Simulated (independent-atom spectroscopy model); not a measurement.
**BiBrO: electron backscattering and penetration**

Material: BiBrO, density 8.126 g/cm³ (from a cell in the Crystallography Open Database). Simulated by single-scattering Monte Carlo in a thick homogeneous target (6000 tracks per energy, so values carry statistical noise): Dirac partial-wave elastic cross sections of free atoms and continuous slowing down by the Joy-Luo formula, without straggling or secondary electrons. Tracks are followed down to 3 % of the beam energy or 100 eV, whichever is larger.

Beam tilt 45° from the normal.

```
beam (keV)  backscatter coefficient  mean exit energy / beam energy  depth holding 99 % of tracks (nm)  median deposition depth (nm)  radius holding 90 % of exits (nm)
         3                     0.48                            0.74                                 68                            17                                 36
        15                     0.52                            0.78                                720                           200                                390
        50                     0.55                            0.80                               5000                          1400                               2700
```

Run: 1.8 s of CPU time on 1 thread of Intel(R) Xeon(R) Processor @ 2.60GHz (shared host), peak memory 0.87 GiB.
